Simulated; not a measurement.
According to DFT-PBEsol with PAW potentials, LiNbO3 in the trigonal phase (R3c; Li on 6a, Nb on 6a, O on 18b) relaxes to a = 5.134 Å, c = 13.827 Å. Its formation energy from the elements is -2.58 eV/atom, with no fitted shifts.

It is gapped at this level: 3.51 eV (indirect). HSE06 on the same cell gives 4.99 eV. Gap from PBEsol with spin–orbit coupling: 3.47 eV. The electron mass is 0.81, 1.8, 2.1 mₑ (principal values).

An equation-of-state fit gives a bulk modulus of 108 GPa. The relaxed-ion elastic constants in GPa are C11 = 198, C12 = 59.9, C13 = 68.5, C14 = 9.6, C33 = 233, C44 = 58.1. The elastic constants imply a Debye temperature near 563 K. Perturbation theory gives ε∞ = 5.50 (xx = yy), 5.31 (zz). Born charges are Li +1.15, Nb +7.07, O -2.74 e.

The PBEsol relaxation kept the symmetry of its start. No spin polarisation was allowed. The references are the lowest solids computed at this level, not always the standard phases (solids in place of the gases). Spin–orbit coupling is left out wherever it is not named.

Potentials: the earlier of the program's two PAW sets. The files were generated under PBE; for other functionals the program regenerates the frozen cores, and for LDA and PBEsol the local potential too.
